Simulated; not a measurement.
Sb:
```yaml
crystal:
  lattice:
    - [2.16140, 1.24789, 3.68150]
    - [-2.16140, 1.24789, 3.68150]
    - [0.00000, -2.49577, 3.68150]
  atoms:
    - { symbol: Sb, position: [0.23616, 0.23616, 0.23616] }
    - { symbol: Sb, position: [0.76384, 0.76384, 0.76384] }
```

Relaxed with PBE+D3(BJ). Special points in fractions of this cell's reciprocal vectors: Γ (0.000, 0.000, 0.000); T (0.500, 0.500, 0.500); H2 (0.757, 0.243, 0.500); H0 (0.500, -0.243, 0.243); L (0.500, 0.000, 0.000); S0 (0.372, -0.372, 0.000); S2 (0.628, 0.000, 0.372); F (0.500, 0.000, 0.500).

Problem. List the band energies nearest the Fermi level at these points for plane-wave PAW PBE+D3(BJ).

Solution. In eV from the Fermi level; about four levels below and three above (degenerate sets whole), none deeper than 8.9 eV; points with the same levels are listed once.

| k | below | above |
|---|---|---|
| Γ | -4.66 -1.93 -1.77 -1.77 | 2.41 2.88 2.88 |
| T | -1.20 -1.20 -0.37 -0.01 -0.01 | 0.97 7.42 9.13 9.13 |
| H2 | -4.97 -4.89 -0.52 | 0.64 4.76 4.80 |
| L | -1.70 -1.54 -0.28 -0.10 | 0.28 0.32 7.97 |
| S0 | -5.31 -3.15 -2.85 | 2.93 3.43 4.10 |
| F | -7.82 -5.53 -3.73 -3.67 | 1.69 5.11 5.52 |

Space group R-3m (A7 (α-As type)). The PBE+D3(BJ) relaxation kept the symmetry of its start. The Fermi level of a semimetal is unsure by some 0.05 eV on such meshes. Spin–orbit coupling is left out wherever it is not named.

Potentials: the earlier of the program's two PAW sets.
